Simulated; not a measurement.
SiO₂:
```
CELL_PARAMETERS angstrom
      5.10538     0.00000     0.00000
     -2.55269     4.42139     0.00000
      0.00000     0.00000     5.58503
ATOMIC_POSITIONS crystal
  Si 0.00000 0.50000 0.66667
  Si 0.50000 0.00000 0.00000
  Si 0.50000 0.50000 0.33333
  O  0.79198 0.58396 0.50000
  O  0.20802 0.79198 0.83333
  O  0.41604 0.20802 0.16667
  O  0.20802 0.41604 0.50000
  O  0.79198 0.20802 0.83333
  O  0.58396 0.79198 0.16667
```

Relaxed with PBE. Special points in fractions of this cell's reciprocal vectors: Γ (0.000, 0.000, 0.000); M (0.500, 0.000, 0.000); K (0.333, 0.333, 0.000); A (0.000, 0.000, 0.500); L (0.500, 0.000, 0.500); H (0.333, 0.333, 0.500).

Task: List the band energies nearest the valence-band maximum at these points for PBE (plane waves, PAW).

Result: In eV from the valence-band maximum; about four levels below and three above (degenerate sets whole), none deeper than 8.9 eV; points with the same levels are listed once.

```csv
k,below,above
Γ,-0.97 -0.97 -0.45 -0.45 -0.19,5.54 8.85 8.85
M,-1.12 -0.96 -0.35 -0.01,7.59 8.40 9.51
K,-1.39 -1.39 -0.47 -0.47 -0.07,8.35 8.35 8.89
A,-1.12 -0.30 -0.01 -0.01,7.37 7.37 8.42
L,-0.89 -0.71 -0.68 -0.34,8.24 8.84 9.21
H,-0.88 -0.85 -0.65 -0.65,8.17 9.38 9.38
```

Space group P6_222. This is a known high-temperature phase of the composition, computed here at zero pressure and temperature. The PBE relaxation kept the symmetry of its start; its stability against distortions is not shown here.

Potentials: the later of the program's two PAW sets.
